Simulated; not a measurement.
Starting cell, SiS₂ (SiS2 type, space group Ibam):

```
SiS2
1.0
   -3.00985     4.69651     2.77260
    3.00985    -4.69651     2.77260
    3.00985     4.69651    -2.77260
S Si
4 2
Direct
  0.87942   0.80545   0.68487
  0.37942   0.69455   0.07397
  0.62058   0.30545   0.92603
  0.12058   0.19455   0.31513
  0.75000   0.75000   0.00000
  0.25000   0.25000   0.00000
```

In each cell atom 4 (S, nearest neighbour Si at 2.139 Å; its periodic images, 5.5 Å or more away, move with it) moves by s·(0.707, 0.707, 0.000) (along Cartesian [110]), the rest being held.

Method: PBEsol (plane waves to 420 eV, PAW, scalar-relativistic). k mesh 7×7×7 (Γ-centred), Fermi-Dirac smearing 0.05 eV. F∥ is the force on the atom along that direction. SiS2 was relaxed with its symmetry unable to fall.

```tsv
s (Å)	F∥ (eV/Å)
-0.640	23.843
-0.512	17.335
-0.384	?
-0.256	6.678
-0.128	2.854
0.000	-0.001
0.128	-2.012
0.256	-3.326
0.384	-4.088
0.512	?
0.640	?
```

**Question.** Some entries are withheld; supply them.

**Answer.** 
- -0.384, F∥ (eV/Å): 11.527
- 0.512, F∥ (eV/Å): -4.421
- 0.640, F∥ (eV/Å): -4.426

(For displaced atoms, the force is minus the slope of the energy, and its curvature is a force constant, which sets phonon frequencies.)
